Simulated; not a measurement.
A starting guess for Cs:

```
CELL_PARAMETERS angstrom
     -3.02500     3.02500     3.02500
      3.02500    -3.02500     3.02500
      3.02500     3.02500    -3.02500
ATOMIC_POSITIONS crystal
  Cs 0.00000 0.00000 0.00000
```

### Question
What pressure does the unnamed program at the r²SCAN level (PAW) find here?

### Answer
0.2 GPa.

### Question
Cell and atoms are relaxed under the start's symmetry. What changes?

### Answer
The volume grows by 11.7 % and the energy changes by -9 meV/atom; space group Im-3m. Structure at the end of this first relaxation, on a coarse k-mesh:
```
CELL_PARAMETERS angstrom
     -3.13837     3.13837     3.13837
      3.13837    -3.13837     3.13837
      3.13837     3.13837    -3.13837
ATOMIC_POSITIONS crystal
  Cs 0.00000 0.00000 0.00000
```

The cell was relaxed with r²SCAN under the symmetry of its start. Scalar-relativistic: spin–orbit coupling is off unless named, which matters more the heavier the elements.

Potentials: the later of the program's two PAW sets.
